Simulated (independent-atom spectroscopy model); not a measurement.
**Angle-resolved photoemission from 3.8 nm Ti on SiO₂**

Calculated: angle-resolved photoelectron peak ratio of a uniform film on a substrate, with effective attenuation lengths from TPP-2M inelastic mean free paths (nominal band gaps) corrected for elastic scattering by the single-scattering albedo, Dirac-Hartree-Slater cross sections, magic-angle geometry in the dipole approximation. Angles are from the surface normal. Film Ti (4.25 g/cm³) on SiO₂ (2.2 g/cm³), photon energy 1486.7 eV, peaks Ti 2p3/2 (film) and O 1s (substrate).

Attenuation lengths: 1.87 nm for the film peak in the film, 1.75 nm for the substrate peak in the film and 2.59 nm in the substrate.

The ratio is R = R∞·[1 − exp(−d/(L_f cos θ))]/exp(−d/(L_s cos θ)), with L_f and L_s the first two lengths and R∞ = 1.530 the ratio of the bulk signals, which holds the third.

```
emission angle (°)  film/substrate ratio
                 0                  11.7
                10                  12.1
                20                  13.6
                30                  17.0
                40                  24.2
                45                  31.1
                50                  43.0
                55                  65.5
```
